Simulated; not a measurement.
According to PBEsol (plane waves, PAW), Ru in the dhcp (α-La type) structure (P6_3/mmc) relaxes to a = 2.679 Å, c = 8.607 Å. Ru on 2a has 12 nearest neighbours from 2.65 Å (cuboctahedral); Ru on 2d has 12 nearest neighbours from 2.65 Å (anticuboctahedral).

Electronic character: metallic (no gap). Gap from PBEsol with spin–orbit coupling: none (metallic).

An equation-of-state fit gives a bulk modulus of 342 GPa. The highest mode at Γ lies at 235 cm^-1.

The start of the workflow was typed in or built on a structure type. Its sites differ from those of the usual phase in this space group: another stacking or structure type. The PBEsol relaxation kept the symmetry of its start; whether a distortion lowers the energy is not shown. The run is not spin-polarised. As this level gives no gap, phonon frequencies hold no LO–TO term and depend on the k-mesh and smearing (Fermi–Dirac, 0.1 eV here). Axis ratios of metals converge slowly with the k-mesh, so a and c are less sure than the volume. Scalar-relativistic: spin–orbit coupling is off unless named, which matters more the heavier the elements.

Potentials: the earlier of the program's two PAW sets. The files were generated under PBE; for other functionals the program regenerates the frozen cores, and for LDA and PBEsol the local potential too.
